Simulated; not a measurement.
Data:

Ca:
```yaml
crystal:
  lattice:
    - [-2.21573, 2.21573, 2.20573]
    - [2.21573, -2.21573, 2.20573]
    - [2.21573, 2.21573, -2.20573]
  atoms:
    - { symbol: Ca, position: [0.50000, 0.50000, 0.00000] }
```

This is the r²SCAN-relaxed structure. Tensor components refer to the Cartesian frame of this cell.

Q: All from r²SCAN in a plane-wave PAW code, unless another level is named. Predict the bulk modulus (Birch–Murnaghan fit).

A: 17.5 GPa.

Q: What about the elastic constants (relaxed ions, GPa)?

A: C11 = 18.5, C12 = 17.4, C13 = 17.0, C33 = 18.8, C44 = 14.8, C66 = 15.2.

Space group I4/mmm (nearly bcc (W type)). The workflow started from a Materials Project entry (that database holds measured and hypothetical structures alike); the Crystallography Open Database files this formula in space group No. 229, but the cells were not matched. It is not the phase usual at ambient conditions (space group No. 225). The cell lies within 0.08 Å of space group Im-3m (bcc (W type)), so the lower symmetry may be a remainder of the relaxation. The r²SCAN relaxation kept the symmetry of its start; its stability against distortions is not shown here. As this level gives no gap, shear constants depend on the k-mesh and smearing (Fermi–Dirac, 0.1 eV here).

Potentials: the earlier of the program's two PAW sets. The files were generated under PBE; for other functionals the program regenerates the frozen cores, and for LDA and PBEsol the local potential too.
